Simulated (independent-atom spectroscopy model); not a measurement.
# Photoelectron survey of GdP₂Ru₂

Material: GdP₂Ru₂, density 8.874 g/cm³ (from a DFT-relaxed cell). Peak areas are calculated for a homogeneous solid (computed cross sections, dipole angular factors, TPP-2M paths, tabulated binding energies of the elements, no chemical shifts). The TPP-2M gap parameter is set to 0, which shortens the paths if the solid is an insulator. The tabulated P 2p energy lies about 5 eV above that of elemental phosphorus, near the values of phosphates. Listed are full shells bound by more than 14 eV, with kinetic energy above 150 eV and area above 1 % of the strongest (a doublet is listed only if both partners pass the cuts on binding and kinetic energy, and then whole if its stronger partner passes 1 %); Auger lines and the 2s levels of N, O and F are left out, and shallow levels are bands in real solids.

Conditions: photon energy 1253.6 eV, 60° between source and analyser.

Peaks as binding energy (eV) (assignment, relative intensity): 16.2 (P 3s, 1.7), 20.0 (Gd 5p, 5.7), 36.0 (Gd 5s, 2.0), 43.2 (Ru 4p3/2, 14.8), 46.3 (Ru 4p1/2, 7.6), 75.0 (Ru 4s, 7.1), 135.3 (P 2p3/2, 12.5), 136.2 (P 2p1/2, 6.4), 142.6 (Gd 4d, 68.3), 189.3 (P 2s, 16.1), 271.0 (Gd 4p3/2, 21.8), 280.0 (Ru 3d5/2, 100.0), 284.2 (Ru 3d3/2, 68.6), 286.0 (Gd 4p1/2, 9.4), 378.6 (Gd 4s, 7.9), 461.5 (Ru 3p3/2, 68.8), 483.3 (Ru 3p1/2, 33.5), 586.1 (Ru 3s, 23.1).

Question: How do the shares of the listed intensity compare with the atomic fractions?

Answer: Ru: 68.1 % of the intensity, 40.0 % of the atoms; Gd: 24.2 % of the intensity, 20.0 % of the atoms; P: 7.7 % of the intensity, 40.0 % of the atoms. Subshell cross sections and mean free paths differ from peak to peak.
